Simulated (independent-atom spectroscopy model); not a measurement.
Calculated for a thin film: kinematic factor at the mean atomic weight, Rutherford cross section in the laboratory frame with L'Ecuyer screening, area = atoms × cross section. Energy loss, isotope splitting and nuclear resonances are left out, resolution is ideal, and atoms about as light as the ion give no peak. Conditions: 2 MeV ⁴He ions, scattering angle 170°.

Question: Which composition gives this spectrum?

```tsv
energy (keV)	relative intensity
147	1.9
856	62.4
1557	100.0
```

In this model the signal per atom, relative to the largest, is 0.00487 for the peak at 147, 0.0891 for the peak at 856, 1.00 for the peak at 1557.

A. Li₂CuF₆
B. Li₄CuF₇
C. Li₃Cu₄F₉
D. Li₃CuF₆

Answer: B. Assignments: 147 Li, 856 F, 1557 Cu. Intensity over signal per atom gives Li 1.9/0.00487 ≈ 400, F 62.4/0.0891 ≈ 700, Cu 100.0/1.00 ≈ 100, in the ratio 4 : 7 : 1.
